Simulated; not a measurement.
Data:

GdTl₃:
```
GdTl3
1.0
    4.75106     0.00000     0.00000
    0.00000     4.75106     0.00000
    0.00000     0.00000     4.75106
Gd Tl
1 3
Direct
  0.00000   0.00000   0.00000
  0.00000   0.50000   0.50000
  0.50000   0.00000   0.50000
  0.50000   0.50000   0.00000
```
The run is spin-polarised, in the one order tried: ferromagnetic.

This is the r²SCAN-relaxed structure.

Question: All from plane-wave PAW r²SCAN, unless another level is named. Estimate the Bader charges.

Answer: Gd +1.43, Tl -0.48 e.

Space group Pm-3m (Cu3Au type). The workflow started from an entry of the Crystallography Open Database (COD). Its standing as an ambient phase is unchecked. The cell was relaxed with r²SCAN under the symmetry of its start; whether a distortion lowers the energy is not shown. Spin order of the final state: ferromagnetic, the only order run, not a proven ground state. The cell computed holds one magnetic atom, so no antiferromagnetic order was within reach. Caveat: open 4f shells can settle in a state that is not the lowest. Other orbital occupations within this spin state were not tried. No Hubbard U is applied. Spin–orbit coupling is left out wherever it is not named.

Potentials: the later of the program's two PAW sets.
